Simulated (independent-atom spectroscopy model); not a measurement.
**X-ray reflectivity of MoSe₂ / MgO**

Calculated: specular X-ray reflectivity by Parratt recursion with Névot-Croce roughness and Henke factors; no beam divergence or background; θ is the grazing angle of incidence, not 2θ. Photon energy 10000 eV; layers from the top.

```
layer  density (g/cm³)  thickness (nm)  roughness of its top (nm)
MoSe₂             6.25              26                       0.58
  MgO             3.58       substrate                       0.69
```

(θ (°), log₁₀ R): (0.080, -0.01), (0.110, -0.01), (0.140, -0.02), (0.170, -0.02), (0.200, -0.03), (0.230, -0.05), (0.260, -0.12), (0.290, -0.76), (0.320, -1.01), (0.350, -1.18), (0.380, -1.91), (0.410, -1.71), (0.440, -1.72), (0.470, -2.17), (0.500, -2.50), (0.530, -2.23), (0.560, -2.30), (0.590, -2.73), (0.620, -2.97), (0.650, -2.71), (0.680, -2.74), (0.710, -3.09), (0.740, -3.42), (0.770, -3.17), (0.800, -3.12), (0.830, -3.37), (0.860, -3.78), (0.890, -3.63), (0.920, -3.49), (0.950, -3.63), (0.980, -4.02), (1.010, -4.09), (1.040, -3.88), (1.070, -3.91), (1.100, -4.21), (1.130, -4.48), (1.160, -4.30), (1.190, -4.22), (1.220, -4.40), (1.250, -4.75)

The reflectivity stays below one half from 0.29° on. Away from its ends the grid shows 7 minima deeper than 0.02 in log₁₀ R, and log₁₀ R is -4.7 at 1.25°.
